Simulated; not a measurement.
**Is this La2HfO2 stable against decomposition?**

Computed with DFT PBE, scalar-relativistic, plane waves, PAW. All cells share a 420 eV cutoff and Γ-centred k meshes spaced at most about 0.3 Å⁻¹ (about 0.25 or finer for metals, 2π included). No spin polarisation.

Formation energies are uncorrected and refer to the elements' standard structures at the same level (O₂ as a molecule).

Temperature and zero-point effects are left out. Spin–orbit coupling, which can matter for Hf, is left out.

The competitors are the elements and 5 reference phases of this chemical system (from databases or known types: HfO2, La2Hf2O7, La2O3, LaO, LaO2), relaxed at the same level; other known phases may be missing.

The candidate was reached from: GdSi2Os2 type (I4/mmm).

Space group I4/mmm (No. 139). a = 5.187 Å, b = 5.187 Å, c = 9.088 Å, α = 90.00°, β = 90.00°, γ = 90.00°
```csv
atom,site,symmetry,x,y,z
La,4d,-4m2,0.0000,0.5000,0.2500
Hf,2a,4/mmm,0.0000,0.0000,0.0000
O,4e,4mm,0.5000,0.5000,0.2793
```

Question: Into what would it decompose?

Answer: Its formation energy is -1.819 eV/atom. The lowest competing mixture at this composition is this:

| phase | space group | source | share of atoms | ΔE_f (eV/atom) |
| --- | --- | --- | --- | --- |
| La | - | element | 0.1333 | 0.000 |
| Hf | - | element | 0.2000 | -0.0012 |
| La2O3 | Ia-3 (No. 206) | COD | 0.6667 | -3.419 |

The lowest database cell of Hf (-0.0012) lies slightly below the reference, hence the non-zero entry.

The mixture lies at -2.280 eV/atom, and the candidate lies 0.46 eV/atom above it. The candidate matches no cell in the subsets of the Crystallography Open Database and the Materials Project at hand. The margin is far too high for a likely synthesis.
